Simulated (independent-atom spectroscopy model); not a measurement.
Calculated for a thin film: kinematic factor at the mean atomic weight, Rutherford cross section in the laboratory frame with L'Ecuyer screening, area = atoms × cross section. Energy loss, isotope splitting and nuclear resonances are left out, resolution is ideal, and atoms about as light as the ion give no peak. Conditions: 2 MeV ⁴He ions, scattering angle 165°.

Q: Which composition gives this spectrum?

| energy (keV) | relative intensity |
| --- | --- |
| 732 | 1.8 |
| 1671 | 23.3 |
| 1846 | 100.0 |

In this model the signal per atom, relative to the largest, is 0.00920 for the peak at 732, 0.233 for the peak at 1671, 1.00 for the peak at 1846.

A. Sr₂AuO
B. SrAu₂O₄
C. Sr₅Au₂O₈
D. SrAuO₂

A: D. Assignments: 732 O, 1671 Sr, 1846 Au. Intensity over signal per atom gives O 1.8/0.00920 ≈ 200, Sr 23.3/0.233 ≈ 100, Au 100.0/1.00 ≈ 100, in the ratio 2 : 1 : 1.
